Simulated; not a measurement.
ZnNi:
Space group Pm-3m (No. 221); a = b = c = 2.891 Å, α = β = γ = 90.00°

```
atom  site  symmetry       x       y       z
----  ----  --------  ------  ------  ------
Ni      1a      m-3m  0.0000  0.0000  0.0000
Zn      1b      m-3m  0.5000  0.5000  0.5000
```

Relaxed with PBE.

**Question.** Which orbitals make up the states near the Fermi level in PBE (plane waves, PAW)?

**Answer.** Within 0.5 eV of the Fermi level: Ni 3d 61 %, Ni 4s 16 %, Zn 4s 6 %, outside the projected shells 16 %. Projections are on Löwdin-orthogonalised atomic valence shells; empty p or d shells of many metals are not among them.

**Question.** Tabulate the density of states.

**Answer.** States/eV per cell of 2 atoms, in 0.25 eV bins, energy from the Fermi level.

| E (eV) | total | Zn 3d | Ni 3d | Zn 4s |
|---|---|---|---|---|
| -7.85 | 0.59 | 0.22 | 0.01 | 0.20 |
| -7.60 | 4.03 | 3.24 | 0.09 | 0.33 |
| -7.35 | 9.58 | 8.93 | 0.22 | 0.21 |
| -7.10 | 11.73 | 11.30 | 0.24 | 0.10 |
| -6.85 | 11.07 | 10.76 | 0.16 | 0.09 |
| -6.60 | 3.27 | 3.03 | 0.03 | 0.11 |
| -6.35 | 0.68 | 0.45 | 0.02 | 0.11 |
| -6.10 | 0.43 | 0.16 | 0.02 | 0.13 |
| -5.85 | 0.43 | 0.12 | 0.03 | 0.14 |
| -5.60 | 0.46 | 0.10 | 0.04 | 0.16 |
| -5.35 | 0.47 | 0.09 | 0.06 | 0.17 |
| -5.10 | 0.48 | 0.08 | 0.07 | 0.19 |
| -4.85 | 0.51 | 0.07 | 0.09 | 0.22 |
| -4.60 | 0.60 | 0.08 | 0.13 | 0.28 |
| -4.35 | 0.74 | 0.09 | 0.21 | 0.33 |
| -4.10 | 0.78 | 0.07 | 0.29 | 0.29 |
| -3.85 | 0.82 | 0.07 | 0.38 | 0.23 |
| -3.60 | 0.63 | 0.04 | 0.31 | 0.12 |
| -3.35 | 0.57 | 0.03 | 0.27 | 0.08 |
| -3.10 | 0.96 | 0.04 | 0.57 | 0.07 |
| -2.85 | 1.76 | 0.05 | 1.20 | 0.07 |
| -2.60 | 2.21 | 0.08 | 1.59 | 0.06 |
| -2.35 | 2.14 | 0.07 | 1.72 | 0.05 |
| -2.10 | 5.99 | 0.15 | 5.43 | 0.03 |
| -1.85 | 1.96 | 0.03 | 1.70 | 0.01 |
| -1.60 | 5.77 | 0.07 | 5.28 | 0.07 |
| -1.35 | 4.85 | 0.06 | 4.60 | 0.04 |
| -1.10 | 7.97 | 0.16 | 7.57 | 0.05 |
| -0.85 | 2.33 | 0.04 | 2.10 | 0.05 |
| -0.60 | 0.99 | 0.01 | 0.83 | 0.04 |
| -0.35 | 0.46 | 0.01 | 0.29 | 0.04 |
| -0.10 | 1.20 | 0.01 | 0.82 | 0.04 |
| 0.15 | 1.08 | 0.01 | 0.64 | 0.07 |
| 0.40 | 0.85 | 0.01 | 0.42 | 0.07 |
| 0.65 | 0.74 | 0.01 | 0.31 | 0.08 |
| 0.90 | 0.65 | 0.01 | 0.24 | 0.07 |
| 1.15 | 0.59 | 0.01 | 0.19 | 0.07 |
| 1.40 | 0.53 | 0.01 | 0.15 | 0.07 |
| 1.65 | 0.48 | 0.00 | 0.12 | 0.06 |
| 1.90 | 0.44 | 0.00 | 0.10 | 0.05 |
| 2.15 | 0.40 | 0.00 | 0.08 | 0.05 |
| 2.40 | 0.36 | 0.00 | 0.06 | 0.04 |
| 2.65 | 0.32 | 0.00 | 0.05 | 0.04 |
| 2.90 | 0.29 | 0.00 | 0.04 | 0.03 |
| 3.15 | 0.25 | 0.00 | 0.03 | 0.03 |
| 3.40 | 0.23 | 0.00 | 0.03 | 0.04 |
| 3.65 | 0.46 | 0.00 | 0.08 | 0.16 |
| 3.90 | 0.66 | 0.01 | 0.10 | 0.22 |
| 4.15 | 0.76 | 0.01 | 0.10 | 0.22 |
| 4.40 | 0.82 | 0.01 | 0.09 | 0.21 |
| 4.65 | 0.81 | 0.01 | 0.07 | 0.18 |

The workflow started from an entry of the Crystallography Open Database (COD), which files this formula under 3 space groups. Whether it is the stable phase at ambient conditions was not checked. The PBE relaxation kept the symmetry of its start; its stability against distortions is not shown here. The workflow began spin-polarised and lost its moments. The cell computed holds one magnetic atom, so no antiferromagnetic order was within reach.

Potentials: the later of the program's two PAW sets.
